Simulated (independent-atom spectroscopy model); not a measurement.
Calculated for a thin film: kinematic factor at the mean atomic weight, Rutherford cross section in the laboratory frame with L'Ecuyer screening, area = atoms × cross section. Energy loss, isotope splitting and nuclear resonances are left out, resolution is ideal, and atoms about as light as the ion give no peak. Conditions: 2 MeV ⁴He ions, scattering angle 150°.

Task: Which composition gives this spectrum?

| energy (keV) | relative intensity |
| --- | --- |
| 1170 | 1.4 |
| 1778 | 100.0 |
| 1796 | 92.5 |

In this model the signal per atom, relative to the largest, is 0.0588 for the peak at 1170, 0.865 for the peak at 1778, 1.00 for the peak at 1796.

A. La₅Si₅I₃
B. La₄SiI₅
C. La₄Si₄I₃
D. La₃SiI₃

Result: B. Assignments: 1170 Si, 1778 I, 1796 La. Intensity over signal per atom gives Si 1.4/0.0588 ≈ 23, I 100.0/0.865 ≈ 120, La 92.5/1.00 ≈ 92, in the ratio 1 : 5 : 4.
